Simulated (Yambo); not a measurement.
Optical response of SiO$_{2}$

```
CELL_PARAMETERS angstrom
      5.04071     0.00000     0.00000
      0.00000     6.98077     0.00000
      0.00000     0.00000     5.02315
ATOMIC_POSITIONS crystal
  O  0.65637 0.30044 0.44784
  O  0.34363 0.69956 0.94784
  O  0.84363 0.80044 0.94784
  O  0.15637 0.19956 0.44784
  O  0.51570 0.94825 0.30256
  O  0.48430 0.05175 0.80256
  O  0.98430 0.44825 0.80256
  O  0.01570 0.55175 0.30256
  Si 0.04555 0.62483 0.99961
  Si 0.95445 0.37517 0.49961
  Si 0.45445 0.12483 0.49961
  Si 0.54555 0.87517 0.99961
```

Yambo, RPA with local fields on PBEsol bands shifted by a G0W0 scissor of 2.95 eV; 4×2×4 mesh, 135 bands, 3 Ry local-field block, 0.2 eV broadening; field along x.

| E (eV) | Im ε | Re ε | Im ε, independent particles |
|---|---|---|---|
| 0.0 | 0.00 | 1.97 | 0.00 |
| 0.6 | 0.00 | 1.98 | 0.00 |
| 1.2 | 0.00 | 1.98 | 0.00 |
| 1.9 | 0.00 | 1.99 | 0.00 |
| 2.5 | 0.00 | 2.00 | 0.00 |
| 3.1 | 0.01 | 2.01 | 0.01 |
| 3.8 | 0.01 | 2.03 | 0.01 |
| 4.4 | 0.01 | 2.05 | 0.01 |
| 5.0 | 0.01 | 2.08 | 0.01 |
| 5.6 | 0.01 | 2.12 | 0.01 |
| 6.2 | 0.01 | 2.16 | 0.02 |
| 6.9 | 0.02 | 2.21 | 0.02 |
| 7.5 | 0.02 | 2.27 | 0.03 |
| 8.1 | 0.03 | 2.35 | 0.03 |
| 8.8 | 0.04 | 2.46 | 0.05 |
| 9.4 | 0.07 | 2.62 | 0.07 |
| 10.0 | 0.13 | 2.86 | 0.14 |
| 10.6 | 0.34 | 3.08 | 0.36 |
| 11.2 | 0.66 | 3.23 | 0.70 |
| 11.9 | 1.48 | 3.69 | 1.59 |
| 12.5 | 2.18 | 2.79 | 2.42 |
| 13.1 | 2.43 | 2.31 | 2.83 |
| 13.8 | 2.12 | 1.44 | 2.40 |
| 14.4 | 1.79 | 1.66 | 2.31 |
| 15.0 | 1.68 | 1.33 | 2.01 |
| 15.6 | 1.43 | 1.33 | 1.63 |
| 16.2 | 1.38 | 1.36 | 1.51 |
| 16.9 | 1.49 | 1.75 | 1.76 |
| 17.5 | 1.90 | 1.44 | 2.37 |
| 18.1 | 2.00 | 1.13 | 2.48 |
| 18.8 | 1.45 | 0.67 | 1.71 |
| 19.4 | 1.64 | 0.87 | 2.02 |
| 20.0 | 1.42 | 0.54 | 1.59 |

Structure narrower than a few tenths of an eV can come from the finite k mesh. Convergence of the RPA response with its 4×2×4 mesh was not tested. The scissor comes from a G0W0 run whose convergence isn't established. No excitonic effects at this level.

Geometry of the Materials Project entry, not relaxed at this level.

This is not the ordinary phase of the substance; no match was found in the copy of COD used, and its stability was not checked.
